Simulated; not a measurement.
CsI (CsCl type, Pm-3m) under volume change, plane-wave PAW PBEsol, scaled uniformly.

```json
[
 {"V (Å³/atom)": "41.657", "E − E(relaxed) (meV/atom)": "18.1", "P (GPa)": "1.55", "gap on the k-mesh (eV)": "3.85"},
 {"V (Å³/atom)": "43.030", "E − E(relaxed) (meV/atom)": "7.5", "P (GPa)": "0.93", "gap on the k-mesh (eV)": "3.91"},
 {"V (Å³/atom)": "44.404", "E − E(relaxed) (meV/atom)": "1.8", "P (GPa)": "0.42", "gap on the k-mesh (eV)": "3.95"},
 {"V (Å³/atom)": "45.777", "E − E(relaxed) (meV/atom)": "0.0", "P (GPa)": "0.00", "gap on the k-mesh (eV)": "3.85"},
 {"V (Å³/atom)": "47.150", "E − E(relaxed) (meV/atom)": "1.5", "P (GPa)": "-0.35", "gap on the k-mesh (eV)": "3.75"},
 {"V (Å³/atom)": "48.523", "E − E(relaxed) (meV/atom)": "5.8", "P (GPa)": "-0.64", "gap on the k-mesh (eV)": "3.66"},
 {"V (Å³/atom)": "49.897", "E − E(relaxed) (meV/atom)": "12.3", "P (GPa)": "-0.88", "gap on the k-mesh (eV)": "3.58"}
]
```

### Question
What does a third-order Birch–Murnaghan fit give for V₀, B₀ and B′?

### Answer
V₀ = 45.78 Å³/atom, B₀ = 12.8 GPa, B′ = 5.3.

Symmetry was held in the PBEsol relaxation. Scalar-relativistic: spin–orbit coupling is off unless named, which matters more the heavier the elements.

Potentials: the later of the program's two PAW sets.
